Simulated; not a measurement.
# Property card for TaC

TaC:
```xyz
2
Lattice="2.7682 0.0000 0.0000 0.0000 2.7682 0.0000 0.0000 0.0000 2.7682" Properties=species:S:1:pos:R:3 pbc="T T T"
Ta     0.0000     0.0000     0.0000
C      1.3841     1.3841     1.3841
```

Space group Pm-3m (No. 221), CsCl type; conventional cell a = b = c = 2.768 Å, α = β = γ = 90.00°.

Method: PBEsol (plane waves, PAW). Structure relaxed to zero pressure with the same functional. Other levels are named where they apply.

### Cell and energy

```yaml
volume_per_atom: 10.61 Å³
density: 15.10 g/cm³
Formation energy from the elements (no fitted shifts): 0.35 eV/atom
```

### Electronic structure

```yaml
electronic_character: metallic (no gap)
Density of states at the Fermi level: 0.49 states/eV per atom (mean over ±0.08 eV)
Gap with spin–orbit coupling: none (metallic)
```

### Mechanics

```yaml
Bulk modulus (Birch–Murnaghan fit): 312 GPa
Pressure derivative B′: 4.2
Elastic constants (relaxed ions, GPa): C11 = 609, C12 = 165, C44 = -5.1
mechanical_stability: unstable (C has a negative eigenvalue)
```

### Phonons

```yaml
highest_zone_centre_frequency: 8.96 THz
zone_centre_stability: no imaginary mode at Γ
```

The cell is a constructed one: a structure type filled with these elements; neither database checked (COD, Materials Project) lists it. It is not the phase usual at ambient conditions (space group No. 225). The PBEsol relaxation kept the symmetry of its start. No spin polarisation was allowed. As this level gives no gap, shear constants depend on the k-mesh and smearing (Fermi–Dirac, 0.1 eV here). As this level gives no gap, phonon frequencies hold no LO–TO term and depend on the k-mesh and smearing (Fermi–Dirac, 0.1 eV here). The references are the lowest solids computed at this level, not always the standard phases. Scalar-relativistic: spin–orbit coupling is off unless named, which matters more the heavier the elements.

Potentials: the earlier of the program's two PAW sets. The files were generated under PBE; for other functionals the program regenerates the frozen cores, and for LDA and PBEsol the local potential too.
